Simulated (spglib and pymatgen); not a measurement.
```cif
data_Ca8O2Sb4
_chemical_formula_sum 'Ca8 Sb4 O2'
_space_group_name_H-M_alt 'I4/mmm'
_space_group_IT_number 139
_space_group_name_Hall '-I 4 2'
_cell_length_a 4.70005
_cell_length_b 4.70005
_cell_length_c 16.29976
_cell_angle_alpha 90.000
_cell_angle_beta 90.000
_cell_angle_gamma 90.000
loop_
_atom_site_label
_atom_site_type_symbol
_atom_site_symmetry_multiplicity
_atom_site_Wyckoff_symbol
_atom_site_fract_x
_atom_site_fract_y
_atom_site_fract_z
_atom_site_occupancy
Ca1 Ca 4 e 0.00000 0.00000 0.33506 1
Ca2 Ca 4 c 0.00000 0.50000 0.00000 1
Sb1 Sb 4 e 0.00000 0.00000 0.13899 1
O1 O 2 b 0.00000 0.00000 0.50000 1
```

Question: Decompose the zone-centre vibrations into irreducible representations and say which are IR or Raman active.

Answer: Point group 4/mmm, 7 atoms in the primitive cell, 21 modes. Γ = 2A1g + 2Eg + 4A2u + B2u + 5Eu. Acoustic: A2u + Eu. IR active: 3A2u + 4Eu. Raman active: 2A1g + 2Eg. Silent: B2u. (Labels as in phonopy's character tables, standard setting.)

Question: State what symmetry allows for the dielectric, piezoelectric and elastic tensors.

Answer: 
| Item | Value |
|---|---|
| Point group | 4/mmm |
| Centre of inversion | yes |
| Chiral (Sohncke) group | no |
| Spontaneous polarisation | forbidden |
| Dielectric tensor | 2 independent; non-zero ε11, ε22, ε33 |
| Piezoelectric tensor | all zero |
| Elastic tensor | 6 independent; non-zero C11, C12, C13, C22, C23, C33, C44, C55, C66 |

(Cartesian frame: a along x, b in the xy plane; Voigt indices.)

The structure is the DFT-relaxed one (GGA, GGA+U or r2SCAN) of Materials Project entry mp-13660. By spglib and pymatgen, symprec 0.01 Å.
